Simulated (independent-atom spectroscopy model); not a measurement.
Simulated survey. Each area is atoms × Dirac-Hartree-Slater cross section × dipole angular factor (unpolarised light) × TPP-2M mean free path, with flat transmission and tabulated elemental binding energies, so there are no chemical shifts. The TPP-2M gap parameter is set to 0, which shortens the paths if the solid is an insulator. Listed are full shells bound by more than 14 eV, with kinetic energy above 150 eV and area above 1 % of the strongest (a doublet is listed only if both partners pass the cuts on binding and kinetic energy, and then whole if its stronger partner passes 1 %); Auger lines and the 2s levels of N, O and F are left out, and shallow levels are bands in real solids. Conditions: photon energy 1486.7 eV, 45° between source and analyser; density 7.353 g/cm³.

Q: Which composition gives this spectrum?

```tsv
binding energy (eV)	relative intensity
18.1	12.7
20.7	9.1
28.3	8.6
51.1	4.9
83.3	10.1
106.4	3.9
136.9	100.0
141.7	78.4
147.0	3.8
398.7	43.9
403.6	22.6
412.2	85.3
434.3	58.3
498.0	26.5
643.5	34.4
761.9	10.2
891.8	7.7
```

In this model the signal per atom, relative to the largest, is 1.00 for the peak at 136.9, 0.263 for the peak at 398.7.

A. Sc₅Pb₃
B. Sc₃Pb
C. Sc₆Pb₅
D. Sc₁₀Pb₃

A: A. Assignments: 18.1 Pb 5d5/2, 20.7 Pb 5d3/2, 28.3 Sc 3p, 51.1 Sc 3s, 83.3 Pb 5p3/2, 106.4 Pb 5p1/2, 136.9 Pb 4f7/2, 141.7 Pb 4f5/2, 147.0 Pb 5s, 398.7 Sc 2p3/2, 403.6 Sc 2p1/2, 412.2 Pb 4d5/2, 434.3 Pb 4d3/2, 498.0 Sc 2s, 643.5 Pb 4p3/2, 761.9 Pb 4p1/2, 891.8 Pb 4s. Intensity over signal per atom gives Pb 100.0/1.00 ≈ 100, Sc 43.9/0.263 ≈ 170, in the ratio 3 : 5.
